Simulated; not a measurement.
Here is the system:

AgI:
```yaml
crystal:
  lattice:
    - [4.65026, 0.00000, 0.00000]
    - [-2.32513, 4.02724, 0.00000]
    - [0.00000, 0.00000, 7.59545]
  atoms:
    - { symbol: Ag, position: [0.33333, 0.66667, 0.00238] }
    - { symbol: Ag, position: [0.66667, 0.33333, 0.50238] }
    - { symbol: I, position: [0.33333, 0.66667, 0.37752] }
    - { symbol: I, position: [0.66667, 0.33333, 0.87752] }
```

This is the r²SCAN-relaxed structure. Cartesian axes are those of the cell as given.

All from DFT-r²SCAN with PAW potentials, unless another level is named. Give the band gap.

1.86 eV (direct).

Next, the electron effective mass with spin–orbit coupling?

0.19, 0.20, 0.20 mₑ (principal values).

And the hole effective mass, band 1 of 2 at the edge?

1.5 along x, 1.5 along z (mₑ).

Predict the weight of the conduction-edge state by species (Voronoi cells).

Ag 67 %, I 33 %.

Next, the weight of the valence-edge state by species (Voronoi cells)?

I 60 %, Ag 40 %.

Space group P6_3mc (wurtzite). Symmetry was held in the r²SCAN relaxation; of distortions, only those at the zone centre were tested. No spin polarisation was allowed. Spin–orbit coupling is left out wherever it is not named.

Potentials: the earlier of the program's two PAW sets.
